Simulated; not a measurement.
Cr2CF2:
```
CELL_PARAMETERS angstrom
      2.91743     0.00000     0.00000
     -1.45871     2.52657     0.00000
      0.00000     0.00000    36.00000
ATOMIC_POSITIONS crystal
  F  0.00000 0.00000 0.43281
  Cr 0.66667 0.33333 0.47003
  C  0.00000 0.00000 0.50000
  Cr 0.33333 0.66667 0.52997
  F  0.00000 0.00000 0.56719
```
The run is spin-polarised; directions of the spins, atom by atom: 0 ↑ ↓ ↑ 0.
Free-standing layer in the xy plane with vacuum along z and no interaction between images.

Relaxed with PBE.

Problem. All from DFT-PBE with PAW potentials, unless another level is named. Give the electronic character.

Solution. metallic.

Problem. What about the work function?

Solution. 6.19 eV.

Space group P-3m1 (M2XT2 MXene (hcp sites)-type). The layer was typed in or built on a layer type; whether it exists free-standing was not checked. The PBE relaxation kept the symmetry of its start; its stability against distortions is not shown here. Spin order of the final state: ferromagnetic, chosen from 4 collinear starts compared on coarse meshes (ties went to the first, and starts can fall back to one state), not a proven ground state. No Hubbard U is applied. The compound may be a true metal, but semilocal functionals without U, or a wrong spin order, can also close a gap.

Potentials: the later of the program's two PAW sets.
